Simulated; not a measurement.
According to PBEsol (plane waves, PAW), NaNbO3 in the orthorhombic phase (Pnma; Na on 4c, Nb on 4a, O on 4c, O on 8d) relaxes to a = 5.523 Å, b = 7.775 Å, c = 5.460 Å. Nb has 6 nearest neighbours from 1.98 Å (octahedral). Against the elements it lies at -2515 meV/atom, with no fitted shifts.

It is gapped at this level: 2.05 eV (smallest direct gap 2.05 eV). The screened hybrid HSE06 puts the gap at 3.40 eV. Electrons at the band edge weigh 0.31, 0.49, 0.62 mₑ (principal values). The hole mass is 3.2, 4.2, 7.1 mₑ (principal values).

An equation-of-state fit gives a bulk modulus of 121 GPa. The elastic constants imply a Debye temperature near 628 K.

Symmetry was held in the PBEsol relaxation. The run is not spin-polarised. The references are the lowest solids computed at this level, not always the standard phases (solids in place of the gases). Spin–orbit coupling is left out wherever it is not named.

Potentials: the later of the program's two PAW sets.
